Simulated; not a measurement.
KI:
```xyz
2
Lattice="0.0000 3.4087 3.4087 3.4087 0.0000 3.4087 3.4087 3.4087 0.0000" Properties=species:S:1:pos:R:3 pbc="T T T"
K      0.0000     0.0000     0.0000
I      3.4087     3.4087     3.4087
```

x, y and z are the axes in which the lattice vectors are written.

Task: Give the high-frequency dielectric tensor and the Born effective charge tensors of the independent atoms from DFPT, DFT-LDA with PAW potentials.

Result: 
ε∞:
```
3.12  0.00  0.00
0.00  3.12  0.00
0.00  0.00  3.12
```
Z* of atom 1 (K), rows: field, columns: displacement, in e:
```
1.11  0.00  0.00
0.00  1.11  0.00
0.00  0.00  1.11
```
Z* of atom 2 (I), rows: field, columns: displacement, in e:
```
-1.11   0.00   0.00
 0.00  -1.11   0.00
 0.00   0.00  -1.11
```

Space group Fm-3m (rock salt). Symmetry was held in the LDA relaxation; phonons on a q-mesh show no instability. Spin–orbit coupling is left out wherever it is not named.

Potentials: the later of the program's two PAW sets.
